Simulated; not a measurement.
WC (rock salt, Fm-3m) at seven volumes, plane-wave PAW LDA, scaled uniformly. One row is withheld.

| V (Å³/atom) | P (GPa) |
|---|---|
| 9.190 | ? |
| 9.493 | 28.67 |
| 9.796 | 13.20 |
| 10.099 | 0.00 |
| 10.402 | -11.26 |
| 10.705 | -20.86 |
| 11.008 | -29.04 |

Q: Fit the shown pressures and predict the withheld one.

A: Third-order Birch–Murnaghan: P = (3/2)B₀(x^(7/2) − x^(5/2))[1 + (3/4)(B′ − 4)(x − 1)] with x = (V₀/V)^(2/3). Least squares on the six rows gives V₀ = 10.099 Å³/atom, B₀ = 405.6 GPa, B′ = 4.31. At V = 9.190, x = 1.0649 and P = 46.90 GPa. The run itself gave 46.81 GPa.

The workflow started from a Materials Project entry (that database holds measured and hypothetical structures alike); the Crystallography Open Database copy checked does not list it. It is not the phase usual at ambient conditions (space group No. 187). The LDA relaxation kept the symmetry of its start; whether a distortion lowers the energy is not shown. The run is not spin-polarised. Its formation energy is positive at this level, so the cell may be metastable or incomplete. Scalar-relativistic: spin–orbit coupling is off unless named, which matters more the heavier the elements.

Potentials: the earlier of the program's two PAW sets. The files were generated under PBE; for other functionals the program regenerates the frozen cores, and for LDA and PBEsol the local potential too.
